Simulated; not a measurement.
GeS (NiAs type, P6_3/mmc) at seven volumes, DFT-HSE06 with PAW potentials, shape and atoms relaxed at each. One row is withheld.

```
V (Å³/atom)  P (GPa)
-----------  -------
18.494          6.04
19.103          3.71
19.713          1.45
20.323          0.01
20.932             ?
21.542         -3.41
22.152         -4.84
```

Task: Fit the shown pressures and predict the withheld one.

Result: P = (3/2)B₀(x^(7/2) − x^(5/2))[1 + (3/4)(B′ − 4)(x − 1)] with x = (V₀/V)^(2/3). Least squares on the six rows gives V₀ = 20.253 Å³/atom, B₀ = 59.7 GPa, B′ = 2.33. At V = 20.932, x = 0.9783 and P = -1.89 GPa. The run itself gave -1.78 GPa. The pressures do not fall on a smooth curve: their steps are uneven around 20.323 Å³/atom, as a coarse k-mesh can cause in a cell without a gap. B′ is therefore only loosely fixed, and the small miss of the prediction is within this scatter.

The cell is a constructed one: a structure type filled with these elements; neither database checked (COD, Materials Project) lists it. COD files the formula under space group No. 62, so this cell is another polymorph or a model. Whether it is the stable phase at ambient conditions was not checked. Symmetry was held in the HSE06 relaxation; its stability against distortions is not shown here. The hybrid run found no gap, on a coarse k-mesh.

Potentials: the later of the program's two PAW sets.
